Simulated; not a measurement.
Q: Each is relaxed and computed with plane-wave PAW r²SCAN. Which is the only metal?
A) SiC, zinc blende
B) GdHSe, P-6m2 (Gd on 1a, H on 1c, Se on 1f)
C) GdZnSi, P-6m2 (Gd on 1e, Zn on 1d, Si on 1b)
D) ZnCu2SiTe4, I-42m (Zn on 2a, Si on 2b, Cu on 4d, Te on 8i)

A: C, GdZnSi, P-6m2 (Gd on 1e, Zn on 1d, Si on 1b). GdZnSi: metal; ZnCu2SiTe4: gap 0.50 eV (indirect); GdHSe: gap 1.50 eV (indirect); SiC: gap 1.71 eV (indirect). Caveat: open 4f shells can settle in a state that is not the lowest. Spin orders computed, not proven ground states: GdZnSi, P-6m2 (Gd on 1e, Zn on 1d, Si on 1b) ferromagnetic; GdHSe, P-6m2 (Gd on 1a, H on 1c, Se on 1f) ferromagnetic. Standing as an ambient phase not checked: GdZnSi, P-6m2 (Gd on 1e, Zn on 1d, Si on 1b); ZnCu2SiTe4, I-42m (Zn on 2a, Si on 2b, Cu on 4d, Te on 8i); GdHSe, P-6m2 (Gd on 1a, H on 1c, Se on 1f). Perhaps ordered models of mixed-site phases: GdZnSi, P-6m2 (Gd on 1e, Zn on 1d, Si on 1b). All cells were relaxed under the symmetry of their starts (and spin orders); stability against distortions was not tested throughout. Rows with no word on spin ran without spin polarisation. No Hubbard U is applied. Spin–orbit coupling is left out wherever it is not named.

Potentials: the later of the program's two PAW sets.
